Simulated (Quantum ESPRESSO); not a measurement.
# Electric field gradients in KCdF₃ (changed cell)

```yaml
crystal:
  lattice:
    - [4.42591, 0.00000, 0.00000]
    - [0.00000, 4.42591, 0.00000]
    - [0.00000, 0.00000, 4.29445]
  atoms:
    - { symbol: K, position: [0.00000, 0.00000, 0.00000] }
    - { symbol: Cd, position: [0.50000, 0.50000, 0.50000] }
    - { symbol: F, position: [0.00000, 0.50000, 0.50000] }
    - { symbol: F, position: [0.50000, 0.00000, 0.50000] }
    - { symbol: F, position: [0.50000, 0.50000, 0.00000] }
```
The cell was made here from a computed Materials Project entry: strained by -2 % along the cube axis and by +1 % across it, atoms relaxed (PBE without dispersion, pw.x of a modified build of Quantum ESPRESSO, symmetry kept). The parent is KCdF3 in Pm-3m; whether this form has been observed was not checked. Stability against distortions was not tested.

Convention: |Vzz| is the largest principal value, η_Q = (Vxx − Vyy)/Vzz, |C_Q| = |eQVzz/h|. Cores are frozen. Against all-electron runs on small test molecules, this scheme's |Vzz| missed by −6 to +4 % (−29 % in KF) on F. Cd had no test against all-electron runs.

Quadrupole moments taken as inputs (sizes, barn, from the tables of PySCF and pymatgen): ³⁹K 0.0585.

Q: What do the calculations give at each independent site (field gradients by the PAW reconstruction of the field gradient on a scalar-relativistic PBE ground state (Quantum ESPRESSO, JTH datasets), 22.5 Ha, k-mesh 5×5×5 through Γ)?

A: 
| site | site symmetry | Vzz (a.u.) | η_Q | ∣C_Q∣ (MHz) |
|---|---|---|---|---|
| K (atom 1) | 4/mmm | under 0.02 | – | under 0.27 (³⁹K) |
| Cd (atom 2) | 4/mmm | -0.308 | 0.00 | – |
| F1 (atoms 3, 4) | mmm | 0.833 | 0.03 | – |
| F2 (atom 5) | 4/mmm | 0.924 | 0.00 | – |
